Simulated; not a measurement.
W$_{2}$CF$_{2}$:
```xyz
5
Lattice="2.8521 0.0000 0.0000 -1.4260 2.4700 0.0000 0.0000 0.0000 38.0000" Properties=species:S:1:pos:R:3 pbc="T T F"
F      0.0000     1.6466    16.0355
W      1.4260     0.8233    17.6152
C      0.0000     0.0000    19.0000
W      0.0000     1.6466    20.3848
F      1.4260     0.8233    21.9645
```
Free-standing layer in the xy plane with vacuum along z and no interaction between images.

Relaxed with PBE.

Question: All from PBE (plane waves, PAW), unless another level is named. Give the dynamical stability at Γ.

Answer: unstable, down to 88i cm⁻¹.

Question: Next, the highest zone-centre frequency?

Answer: 698 cm^-1.

Space group P-3m1 (M2XT2 MXene (fcc sites)-type). The layer was typed in or built on a layer type; whether it exists free-standing was not checked. Symmetry was held in the PBE relaxation. No spin polarisation was allowed. No Hubbard U is applied. As this level gives no gap, phonon frequencies hold no LO–TO term and depend on the k-mesh and smearing (Fermi–Dirac, 0.1 eV here). Scalar-relativistic: spin–orbit coupling is off unless named, which matters more the heavier the elements.

Potentials: the later of the program's two PAW sets.
